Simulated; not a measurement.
Given:

FeTe2:
```
FeTe2
1.0
    5.25723     0.00000     0.00000
    0.00000     6.25708     0.00000
    0.00000     0.00000     3.89566
Fe Te
2 4
Direct
  0.00000   0.00000   0.00000
  0.50000   0.50000   0.50000
  0.22756   0.36142   0.00000
  0.77244   0.63858   0.00000
  0.72756   0.13858   0.50000
  0.27244   0.86142   0.50000
```

This is the PBE-relaxed structure. Tensor components refer to the Cartesian frame of this cell.

Question: All from the unnamed program at the PBE level (PAW), unless another level is named. Estimate the band gap.

Answer: 0.07 eV (indirect).

Question: And the formation energy from the elements (no fitted shifts)?

Answer: -0.17 eV/atom.

Question: Next, the smallest direct gap on the standard path?

Answer: 0.63 eV.

Question: Give the valence-band maximum.

Answer: on the Γ–X line, 57 % of the way from Γ (k = 0.286, 0.000, 0.000).

Question: What about the conduction-band minimum?

Answer: at T (k = 0.000, 0.500, 0.500).

Space group Pnnm. The workflow started from a Materials Project entry (that database holds measured and hypothetical structures alike); the Crystallography Open Database files this formula in space group No. 58, but the cells were not matched. Whether it is the stable phase at ambient conditions was not checked. The PBE relaxation kept the symmetry of its start; whether a distortion lowers the energy is not shown. No spin polarisation was allowed. The references are the lowest solids computed at this level, not always the standard phases. Spin–orbit coupling is left out wherever it is not named.

Potentials: the later of the program's two PAW sets.
